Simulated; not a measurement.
According to PBEsol (plane waves, PAW), Sc in the diamond structure (Fd-3m) relaxes to a = 6.258 Å. Sc has 4 nearest neighbours from 2.71 Å (tetrahedral).

Electronic character: metallic (no gap).

An equation-of-state fit gives a bulk modulus of 14.8 GPa.

The start of the workflow was typed in or built on a structure type; neither database checked (COD, Materials Project) lists it. It is not the phase usual at ambient conditions (space group No. 194). The PBEsol relaxation kept the symmetry of its start; of distortions, only those at the zone centre were tested. No spin polarisation was allowed. The volume moved by -23 % from the start of the relaxation.

Potentials: the earlier of the program's two PAW sets. The files were generated under PBE; for other functionals the program regenerates the frozen cores, and for LDA and PBEsol the local potential too.
